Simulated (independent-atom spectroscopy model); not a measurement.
Simulated: specular X-ray reflectivity by Parratt recursion with Névot-Croce roughness and Henke factors; no beam divergence or background; θ is the grazing angle of incidence, not 2θ. Photon energy 8047.8 eV (λ = 1.5406 Å).

Question: A film of Al₂O₃ lies on Si (density 2.33 g/cm³, roughness 0.58 nm). What thickness, density and surface roughness give this curve?

| θ (°) | log₁₀ R |
| --- | --- |
| 0.07 | 0.00 |
| 0.09 | 0.00 |
| 0.11 | 0.00 |
| 0.13 | -0.01 |
| 0.15 | -0.01 |
| 0.17 | -0.01 |
| 0.19 | -0.01 |
| 0.21 | -0.01 |
| 0.23 | -0.01 |
| 0.25 | -0.02 |
| 0.27 | -0.03 |
| 0.29 | -0.17 |
| 0.31 | -0.68 |
| 0.33 | -0.76 |
| 0.35 | -1.62 |
| 0.37 | -1.08 |
| 0.39 | -1.26 |
| 0.41 | -1.99 |
| 0.43 | -1.67 |
| 0.45 | -1.51 |
| 0.47 | -1.82 |
| 0.49 | -2.41 |
| 0.51 | -2.03 |
| 0.53 | -1.88 |
| 0.55 | -2.11 |
| 0.57 | -2.65 |
| 0.59 | -2.46 |
| 0.61 | -2.20 |
| 0.63 | -2.29 |
| 0.65 | -2.72 |
| 0.67 | -2.92 |
| 0.69 | -2.56 |
| 0.71 | -2.48 |
| 0.73 | -2.71 |
| 0.75 | -3.17 |
| 0.77 | -3.00 |
| 0.79 | -2.74 |
| 0.81 | -2.77 |
| 0.83 | -3.10 |
| 0.85 | -3.41 |
| 0.87 | -3.11 |
| 0.89 | -2.94 |
| 0.91 | -3.05 |
| 0.93 | -3.42 |
| 0.95 | -3.55 |
| 0.97 | -3.24 |
| 0.99 | -3.15 |
| 1.01 | -3.31 |
| 1.03 | -3.68 |
| 1.05 | -3.65 |
| 1.07 | -3.39 |
| 1.09 | -3.34 |
| 1.11 | -3.55 |
| 1.13 | -3.88 |
| 1.15 | -3.76 |
| 1.17 | -3.54 |
| 1.19 | -3.53 |
| 1.21 | -3.76 |
| 1.23 | -4.03 |
| 1.25 | -3.87 |

Answer: The curve was made with thickness 44.2 nm, density 3.89 g/cm³ and roughness 0.22 nm. In a fit the fringe spacing fixes the thickness, the fringe contrast, and the critical angle where the film's is the higher one, the density, and the decay at high angle the roughness. Three successive clear minima on this grid, from 1.03° to 1.23°, give λ/(2Δsin θ) ≈ 44 nm without a refraction correction.
